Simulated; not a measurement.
TiB$_{2}$:
```
CELL_PARAMETERS angstrom
      0.00000     2.54802     2.54802
      2.54802     0.00000     2.54802
      2.54802     2.54802     0.00000
ATOMIC_POSITIONS crystal
  Ti 0.00000 0.00000 0.00000
  B  0.25000 0.25000 0.25000
  B  0.75000 0.75000 0.75000
```

This is the PBE-relaxed structure.

All from the unnamed program at the PBE level (PAW), unless another level is named. Estimate the electronic character.

metallic (no gap).

What about the formation energy from the elements (no fitted shifts)?

0.66 eV/atom.

Next, the density of states at the Fermi level?

0.42 states/eV per atom (mean over ±0.08 eV).

Space group Fm-3m (fluorite). A made-up cell: these elements were put on the sites of a structure type; neither database checked (COD, Materials Project) lists it. It is not the phase usual at ambient conditions (space group No. 191). The cell was relaxed with PBE under the symmetry of its start; whether a distortion lowers the energy is not shown. No spin polarisation was allowed. The references are the lowest solids computed at this level, not always the standard phases.

Potentials: the later of the program's two PAW sets.
